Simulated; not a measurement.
MgO (rock salt, Fm-3m) at seven volumes, the unnamed program at the PBE level (PAW), scaled uniformly. One row is withheld.

```tsv
V (Å³/atom)	P (GPa)	gap on the k-mesh (eV)
8.755	17.08	5.40
9.044	10.48	5.06
9.332	?	?
9.621	0.01	4.46
9.909	-4.14	4.19
10.198	-7.70	3.94
10.487	-10.76	3.70
```

Task: Fit the shown pressures and predict the withheld one.

Result: P = (3/2)B₀(x^(7/2) − x^(5/2))[1 + (3/4)(B′ − 4)(x − 1)] with x = (V₀/V)^(2/3). Least squares on the six rows gives V₀ = 9.621 Å³/atom, B₀ = 149 GPa, B′ = 4.11. At V = 9.332, x = 1.0205 and P = 4.84 GPa. The run itself gave 4.84 GPa.

Task: Do the same for the gap.

Result: A parabola in y = ln(V/V₀) gives E_g = 4.46 + (-9.3)y + (6)y² eV; at y = -0.0305 that is 4.75 eV. The run gave 4.75 eV.

The PBE relaxation kept the symmetry of its start; phonons on a q-mesh show no instability.

Potentials: the later of the program's two PAW sets.
